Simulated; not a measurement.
# CdI2-type RaF2

Computed with an electronic-structure code (plane waves, PAW, 600 eV cutoff): PBE, scalar-relativistic, no spin polarisation, Γ-centred 6×6×4 mesh, 0.05 eV Gaussian smearing; PAW files: the program's generated set soft_2.

```
CELL_PARAMETERS angstrom
4.35719 0.00000 0.00000
-2.17860 3.77344 0.00000
0.00000 0.00000 6.52110
ATOMIC_POSITIONS crystal
Ra 0.00000 0.00000 0.00000
F 0.33333 0.66667 0.15084
F 0.66667 0.33333 0.84916
```

The start was a prototype's sites filled with these elements. The Crystallography Open Database lists the compound in space group Fm-3m, so this is a trial structure.

The run above is the reference. The same cell was run again with other input settings; several of them aren't fit for production, so the rows show the settings' effect and aren't properties of the material.

| keys changed | outcome | ΔE (meV/atom) | P (GPa) | gap on the mesh (eV) | cell moment (μB) | largest force component (eV/Å) | SCF iterations | rough core-seconds | new warnings |
| --- | --- | --- | --- | --- | --- | --- | --- | --- | --- |
| none (reference) | converged | 0.0 | 0.0 | 5.19 | – | 0.000 | – | – | – |
| kpoints.mp_grid.grid: [6, 6, 4] → [4, 4, 3] | converged | 0.0 | 0.0 | 5.19 | – | 0.000 | 9 | 5 | – |
| scf.mixing.algorithm: "msr1"; scf.mixing.beta: 0.05 | converged | 0.0 | 0.0 | 5.19 | – | 0.000 | 10 | 11 | – |

These changes also left energy (to 0.1 meV/atom), pressure, gap, moment and forces as in the reference: scf.lower_state_search: "standard" | kpoints.mp_grid.grid: [6, 6, 4] → [8, 8, 5] | scf.initial_density.chi_scale: 0.0 | scf.occupations.width: 0.05 → 0.2; scf.initial_density.chi_scale: 0.3; scf.n_extra_bands: 1 | scf.lower_state_search: "standard"; scf.algorithm: "density_mixing".

ΔE is the energy with the smearing extrapolated to zero. It is left out where the change alters the Hamiltonian or the spin treatment. The varied runs start from atomic densities (corrected by the program's trained start where that serves), with the default search for lower states unless a row changes it.

Task: What happens with these changes: scf.initial_density.chi_scale: 0.1; basis.ecutwfc: 600 → "40.4 Ry"?

Result: outcome converged, ΔE (meV/atom) 0.3, P (GPa) 0.0, gap on the mesh (eV) 5.19, largest force component (eV/Å) 0.000, SCF iterations 9, rough core-seconds 15.

Task: What happens with these changes: hamiltonian.dispersion: "d4"; basis.xc_grid: 3?

Result: outcome converged, P (GPa) -0.4, gap on the mesh (eV) 5.19, largest force component (eV/Å) 0.006, SCF iterations 9, rough core-seconds 11.

Changing scf.initial_density.chi_scale only steers the path to self-consistency, so the energy stays within 0.5 meV/atom.

The pair part of a dispersion correction pulls inward (a three-body part mostly pushes out), and in metals and ionic crystals with large ions it often overbinds.

Of the reference: Kohn–Sham gaps of semilocal functionals lie under measured ones, often by a third or more. Spin–orbit coupling, which matters for such heavy elements, is left out. The program warned that the potential is rough where the density is thin (voids or gaps), so long spacings are poorly fixed.

Hardware for the timed runs behind this: 2 threads of Arm Neoverse N1. The hosts were shared, and the program was a development build.
